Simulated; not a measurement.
Geometry optimisation: input, command and trajectory.

```yaml
crystal:
  lattice:
    - [-2.0328742577, 2.0328742577, -4.3061070804]
    - [-2.0328742577, 2.0328742577, 4.3061070804]
    - [4.0657485153, 4.0657485153, 0.0]
  atoms:
    - { symbol: Cd, position: [1.0, 0.5, 0.25] }
    - { symbol: Cd, position: [0.5, 0.0, 0.75] }
    - { symbol: Cd, position: [0.5, 0.0, 0.25] }
    - { symbol: Cd, position: [0.0, 0.5, 0.75] }
    - { symbol: Zn, position: [0.0, 0.0, 0.5] }
    - { symbol: Cd, position: [0.5, 0.5, 0.0] }
    - { symbol: Ir, position: [0.5, 0.5, 0.5] }
    - { symbol: Ir, position: [0.0, 0.0, 0.0] }
basis:
  ecutwfc: 420
kpoints:
  mp_grid: { grid: [8, 8, 6] }
hamiltonian:
  xc: pbe
scf:
  occupations: { method: gaussian, width: 0.1 }
output:
  forces: true
  stress: true
  eigenvalues: true
relax:
  adjacent_minimum: "off"
  f_tol: 0.015
  max_steps: 60
  cell: { stress_tol: 0.15 }
```

```bash
dft run input.yaml --threads 1 --pin off --max-ram 2560MiB --backend cpu --events-out ev --progress --plain --runs-dir out
```

Level of theory: DFT PBE, scalar-relativistic, plane waves, PAW.

Of 5 frames 4 are shown, positions in Å and forces in eV/Å; the SCF threshold varies from step to step. Steps run on the plane waves of an earlier cell, with a Pulay correction in the pressure. The basis is chosen afresh for the last frame, the zero of the energies, and at times for earlier ones too; energy and pressure step there, also at an unchanged geometry. The mark taken_back stands on steps that the optimiser undid.

```xyz
8
Lattice="-2.0329 2.0329 -4.3061 -2.0329 2.0329 4.3061 4.0657 4.0657 0.0000" Properties=species:S:1:pos:R:3:forces:R:3 pbc="T T T" step=1 free_energy_over_end_meV_per_atom=2.37 pressure_GPa=0.73
Cd   -2.0329    4.0657   -2.1531    0.1853    0.1853    0.0000
Cd    2.0329    4.0657   -2.1531   -0.1853   -0.1853    0.0000
Cd    0.0000    2.0329   -2.1531    0.1853    0.1853    0.0000
Cd    2.0329    4.0657    2.1531   -0.1853   -0.1853    0.0000
Zn    2.0329    2.0329    0.0000    0.0000    0.0000    0.0000
Cd   -2.0329    2.0329    0.0000    0.0000    0.0000    0.0000
Ir    0.0000    4.0657    0.0000    0.0000    0.0000    0.0000
Ir    0.0000    0.0000    0.0000    0.0000    0.0000    0.0000
8
Lattice="-2.0324 2.0324 -4.3926 -2.0324 2.0324 4.3926 4.0625 4.0625 0.0000" Properties=species:S:1:pos:R:3:forces:R:3 pbc="T T T" step=2 free_energy_over_end_meV_per_atom=5.24 pressure_GPa=-1.24 taken_back
Cd   -1.9940    4.1033   -2.1963   -0.3219   -0.3219    0.0000
Cd    1.9916    4.0240   -2.1963    0.3219    0.3219    0.0000
Cd    0.0385    2.0709   -2.1963   -0.3219   -0.3219    0.0000
Cd    1.9916    4.0240    2.1963    0.3219    0.3219    0.0000
Zn    2.0312    2.0312    0.0000    0.0000    0.0000    0.0000
Cd   -2.0324    2.0324    0.0000    0.0000    0.0000    0.0000
Ir   -0.0012    4.0637    0.0000    0.0000    0.0000    0.0000
Ir    0.0000    0.0000    0.0000    0.0000    0.0000    0.0000
8
Lattice="-2.0292 2.0292 -4.3478 -2.0292 2.0292 4.3478 4.0619 4.0619 0.0000" Properties=species:S:1:pos:R:3:forces:R:3 pbc="T T T" step=3 free_energy_over_end_meV_per_atom=0.16 pressure_GPa=-0.09
Cd   -2.0148    4.0729   -2.1739    0.0071    0.0071    0.0000
Cd    2.0182    4.0475   -2.1739   -0.0071   -0.0071    0.0000
Cd    0.0144    2.0436   -2.1739    0.0071    0.0071    0.0000
Cd    2.0182    4.0475    2.1739   -0.0071   -0.0071    0.0000
Zn    2.0309    2.0309    0.0000    0.0000    0.0000    0.0000
Cd   -2.0292    2.0292    0.0000    0.0000    0.0000    0.0000
Ir    0.0017    4.0602    0.0000    0.0000    0.0000    0.0000
Ir    0.0000    0.0000    0.0000    0.0000    0.0000    0.0000
8
Lattice="-2.0258 2.0258 -4.3611 -2.0258 2.0258 4.3611 4.0540 4.0540 0.0000" Properties=species:S:1:pos:R:3:forces:R:3 pbc="T T T" step=5 free_energy_over_end_meV_per_atom=0.00 pressure_GPa=-0.02
Cd   -2.0108    4.0667   -2.1806   -0.0087   -0.0087    0.0000
Cd    2.0131    4.0390   -2.1806    0.0087    0.0087    0.0000
Cd    0.0150    2.0408   -2.1806   -0.0087   -0.0087    0.0000
Cd    2.0131    4.0390    2.1806    0.0087    0.0087    0.0000
Zn    2.0270    2.0270    0.0000    0.0000    0.0000    0.0000
Cd   -2.0258    2.0258    0.0000    0.0000    0.0000    0.0000
Ir    0.0012    4.0528    0.0000    0.0000    0.0000    0.0000
Ir    0.0000    0.0000    0.0000    0.0000    0.0000    0.0000
```

It took 9.5 min on 1 thread of Arm Neoverse N1, on a shared host, peak memory 0.94 GiB.

Spin–orbit coupling is left out, which can shift energies with elements as heavy as these.